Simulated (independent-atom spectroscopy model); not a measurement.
## Ca₃Pb: electron backscattering and penetration

Material: Ca₃Pb, density 4.222 g/cm³ (from a DFT-relaxed cell). Monte Carlo simulation with 6000 electron tracks, free-atom Dirac elastic cross sections and the Joy-Luo stopping power; no straggling, secondaries or channelling.

Beam tilt 0° from the normal.

| beam (keV) | backscatter coefficient | mean exit energy / beam energy | depth holding 99 % of tracks (nm) | median deposition depth (nm) | radius holding 90 % of exits (nm) |
| --- | --- | --- | --- | --- | --- |
| 10 | 0.39 | 0.73 | 730 | 220 | 390 |
| 30 | 0.40 | 0.75 | 4300 | 1300 | 2300 |
| 50 | 0.42 | 0.75 | 10000 | 2900 | 5200 |

Run: 3.0 s of CPU time on 1 thread of Intel(R) Xeon(R) Processor @ 2.60GHz (shared host), peak memory 0.87 GiB.
